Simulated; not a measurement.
Task: Each is relaxed and computed with PBE in a plane-wave PAW code. Which is the only metal?
A. CoLi7Nb7O24Ti, P1 (Pearson symbol aP40)
B. BAs, P6_422 (B on 3c, As on 3d)
C. AlAs, zinc blende
D. NbAs, P6/mmm (Nb on 3f, As on 1a, As on 2d)

Result: D, NbAs, P6/mmm (Nb on 3f, As on 1a, As on 2d). NbAs: metal; BAs: gap 0.48 eV (indirect); AlAs: gap 1.50 eV (indirect); CoLi7Nb7O24Ti: gap 0.59 eV. Spin orders computed, not proven ground states: CoLi7Nb7O24Ti, P1 (Pearson symbol aP40) ferromagnetic. Constructed cells (a structure type filled with these elements, in neither database checked): NbAs, P6/mmm (Nb on 3f, As on 1a, As on 2d). Typed or built starts, not in the databases checked: BAs, P6_422 (B on 3c, As on 3d); CoLi7Nb7O24Ti, P1 (Pearson symbol aP40). Not the usual ambient phase: BAs, P6_422 (B on 3c, As on 3d). All cells were relaxed under the symmetry of their starts (and spin orders); stability against distortions was not tested throughout. Rows with no word on spin ran without spin polarisation. No Hubbard U is applied. Spin–orbit coupling is left out wherever it is not named.

Potentials: the later of the program's two PAW sets.
